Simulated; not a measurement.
CuIr₂S₄ (spinel, Fd-3m) at seven volumes, r²SCAN in a plane-wave PAW code, atoms relaxed in a fixed cubic cell at each. One row is withheld.

```json
[
 {"V (Å³/atom)": "15.550", "P (GPa)": "15.04"},
 {"V (Å³/atom)": "16.063", "P (GPa)": "9.06"},
 {"V (Å³/atom)": "16.576", "P (GPa)": "?"},
 {"V (Å³/atom)": "17.088", "P (GPa)": "-0.01"},
 {"V (Å³/atom)": "17.601", "P (GPa)": "-3.43"},
 {"V (Å³/atom)": "18.114", "P (GPa)": "-6.24"},
 {"V (Å³/atom)": "18.626", "P (GPa)": "-8.55"}
]
```

Q: Fit the shown pressures and predict the withheld one.

A: Third-order Birch–Murnaghan: P = (3/2)B₀(x^(7/2) − x^(5/2))[1 + (3/4)(B′ − 4)(x − 1)] with x = (V₀/V)^(2/3). Least squares on the six rows gives V₀ = 17.086 Å³/atom, B₀ = 124.5 GPa, B′ = 5.28. At V = 16.576, x = 1.0204 and P = 4.09 GPa. The run itself gave 4.09 GPa.

The first step of the workflow began from a Materials Project structure, measured or hypothetical; the Crystallography Open Database files this formula in space group No. 227, but the cells were not matched. Whether it is the stable phase at ambient conditions was not checked. The cell was relaxed with r²SCAN under the symmetry of its start; whether a distortion lowers the energy is not shown. No spin polarisation was allowed. Scalar-relativistic: spin–orbit coupling is off unless named, which matters more the heavier the elements.

Potentials: the later of the program's two PAW sets.
